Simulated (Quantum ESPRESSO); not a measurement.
Electric field gradients in Cs2NaLaCl6

```
Cs2LaNaCl6
1.0
    0.00000     5.57955     5.57955
    5.57955     0.00000     5.57955
    5.57955     5.57955     0.00000
Cs Na La Cl
2 1 1 6
Direct
  0.75000   0.75000   0.75000
  0.25000   0.25000   0.25000
  0.50000   0.50000   0.50000
  0.00000   0.00000   0.00000
  0.75122   0.24878   0.24878
  0.24878   0.75122   0.75122
  0.24878   0.75122   0.24878
  0.75122   0.24878   0.75122
  0.24878   0.24878   0.75122
  0.75122   0.75122   0.24878
```
Geometry: a computed entry of the Materials Project; it was not checked against measured cells. It is Cs2NaLaCl6 in Fm-3m; whether this form has been observed was not checked. Stability against distortions was not tested. The run has no spin polarisation.

Principal values are ordered |Vxx| ≤ |Vyy| ≤ |Vzz|, η = (Vxx − Vyy)/Vzz, and C_Q = eQVzz/h is given by its size. Cores are frozen. Against all-electron runs on small test molecules, this scheme's |Vzz| missed by −3 to −9 % on Cl.

Quadrupole moments taken as inputs (sizes, barn, from the tables of PySCF and pymatgen): ¹³³Cs 0.00343, ²³Na 0.104, ¹³⁹La 0.2, ³⁵Cl 0.0817.

What do the calculations give at each independent site (field gradients by the PAW reconstruction of the field gradient on a scalar-relativistic PBE ground state (a modified build of Quantum ESPRESSO, JTH datasets), 30 Ha, k-mesh 4×4×4 through Γ)?


```
site                          site symmetry  Vzz (10²¹ V/m²)   η_Q  ∣C_Q∣ (MHz)
----------------------------  -------------  ---------------  ----  -----------
Cs (atoms 1, 2)                        -43m                0     –    0 (¹³³Cs)
Na (atom 3)                            m-3m                0     –     0 (²³Na)
La (atom 4)                            m-3m                0     –    0 (¹³⁹La)
Cl (atoms 5, 6, 7, 8, 9, 10)            4mm             2.21  0.00  4.36 (³⁵Cl)
```
